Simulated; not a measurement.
Molecular dynamics on a 1×1×1 supercell (3 atoms) of Na2Te (Fm-3m), relaxed with r2SCAN. Forces come from r2SCAN: a Langevin thermostat at fixed volume, 1700 K, steps of 1.5 fs. Computed, non-magnetic; the trajectory is short and the cell small, so nothing here is a converged average.

```yaml
crystal:
  lattice:
    - [0.0, 3.6390756049, 3.6390756049]
    - [3.6390756049, 0.0, 3.6390756049]
    - [3.6390756049, 3.6390756049, 0.0]
  atoms:
    - { symbol: Na, position: [0.25, 0.25, 0.25] }
    - { symbol: Na, position: [0.75, 0.75, 0.75] }
    - { symbol: Te, position: [0.0, 0.0, 0.0] }
kpoints:
  mp_grid: { grid: [4, 4, 4] }
hamiltonian:
  xc: r2scan
scf:
  occupations: { method: fermi_dirac, width: 0.146 }
md:
  ensemble: nvt_langevin
  temperature: 1700
  timestep: 1.5
  n_steps: 40
  initial_velocities: maxwell_boltzmann
  seed: 2758
```

Command: `dft run input.yaml --threads 4 --pin off --max-ram 3686MiB --backend cpu --events-out ev --progress --plain --runs-dir out`. It took 2.7 min on 4 threads of Arm Neoverse V1 (shared host), load about 1.0 per core; peak host memory 0.68 GiB.

```csv
step,t (fs),T (K),free energy F from step 0 (meV/atom),kinetic energy (meV/atom),largest force (eV/Å)
0,0,1133,0.0,146.5,0.00
1,1.5,1091,0.3,141.1,0.05
2,3,1024,1.1,132.4,0.09
3,4.5,945,2.3,122.1,0.14
4,6,1012,3.9,130.9,0.18
5,7.5,1173,5.9,151.6,0.22
6,9,1157,8.5,149.6,0.27
7,10.5,1089,11.4,140.7,0.31
8,12,1128,14.9,145.8,0.36
9,13.5,1062,18.9,137.3,0.40
10,15,986,23.3,127.4,0.45
11,16.5,877,27.9,113.3,0.49
12,18,965,33.0,124.7,0.54
13,19.5,1132,38.7,146.3,0.59
14,21,1237,45.3,159.9,0.64
15,22.5,1519,53.1,196.4,0.70
16,24,1537,61.4,198.7,0.77
17,25.5,1270,69.4,164.1,0.83
18,27,1054,76.4,136.3,0.88
19,28.5,841,82.7,108.7,0.93
20,30,917,89.0,118.5,0.98
21,31.5,1125,95.8,145.4,1.02
22,33,908,102.5,117.3,1.07
23,34.5,910,107.7,117.6,1.10
24,36,801,112.1,103.5,1.12
25,37.5,560,116.3,72.4,1.14
26,39,402,120.3,52.0,1.16
27,40.5,522,123.7,67.4,1.17
28,42,553,126.1,71.5,1.17
29,43.5,433,127.7,56.0,1.16
30,45,571,128.9,73.8,1.15
31,46.5,600,130.3,77.6,1.14
32,48,707,131.9,91.4,1.15
33,49.5,532,132.9,68.8,1.15
34,51,543,133.7,70.2,1.15
35,52.5,766,134.3,99.0,1.15
36,54,622,134.1,80.4,1.15
37,55.5,529,133.3,68.4,1.15
38,57,680,130.7,87.9,1.14
39,58.5,697,126.7,90.1,1.12
40,60,504,122.5,65.2,1.09
```

The temperature starts at 1133 K, is lowest at step 26 (402 K, 39 fs) and ends at 504 K. The thermostat hasn't had time to restore it. The atoms start on their lattice sites with kinetic energy alone, so much of it first passes into potential energy. The first value is 2/3 of the setting, since velocities are drawn without the motion of the centre of mass and T is counted over all atoms. By the last step the atoms have moved 0.35 Å in the root mean square, the drift of the whole cell taken out, 0.49 Å at most.

Positions (Å) and forces (eV/Å) at step 40:
```
Na   1.551   1.396   2.280    -0.412   0.625  -0.797
Na   5.274   5.525   5.280     0.143  -0.315   0.550
Te  -0.098   0.009  -0.007     0.270  -0.310   0.247
```
